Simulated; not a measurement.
## From formation energies to a reaction energy: Ba3Mg

These are results of DFT PBE, scalar-relativistic, plane waves, PAW, not measurements. Settings: cutoff 420 eV, Γ-centred meshes spaced at most about 0.3 Å⁻¹, and about 0.25 Å⁻¹ or finer for metals (2π included), Gaussian smearing. No spin polarisation.

The zero of energy is the elements' standard structures at the same level; no fitted shifts are applied.

These are static total energies at zero pressure.

A trial structure of Ba3Mg (reached from: ordered superstructure of sc; relaxed: space group Im-3m (No. 229), a = 7.414 Å) has a formation energy of 0.309 eV/atom. At its composition the lowest mixture among the elements and 4 reference phases computed alike (others may be missing) consists of these:

| phase | source | ΔE_f (eV/atom) |
| --- | --- | --- |
| Ba (solid) | element | -0.001 |
| BaMg2 (P6_3/mmc) | COD | -0.096 |

The lowest database cell of Ba (-0.001) lies slightly below the reference, hence the non-zero entry.

Problem. Write the balanced decomposition and find its energy per atom, per formula unit and per mole of formula units.

Solution. Balancing Ba and Mg gives 2 Ba3Mg → 5 Ba + BaMg2. The left side holds 8 atoms, and the products take 5/8 (Ba) and 3/8 (BaMg2) of them. The mixture therefore lies at 5/8 × (-0.001) + 3/8 × (-0.096) = -0.037 eV/atom. The reaction energy is -0.037 − (0.309) = -0.346 eV/atom. Times 4 atoms that is -1.384 eV per Ba3Mg, and times 96.485 it is -134 kJ per mole of Ba3Mg. Decomposition is downhill, so the trial structure is unstable against this mixture.
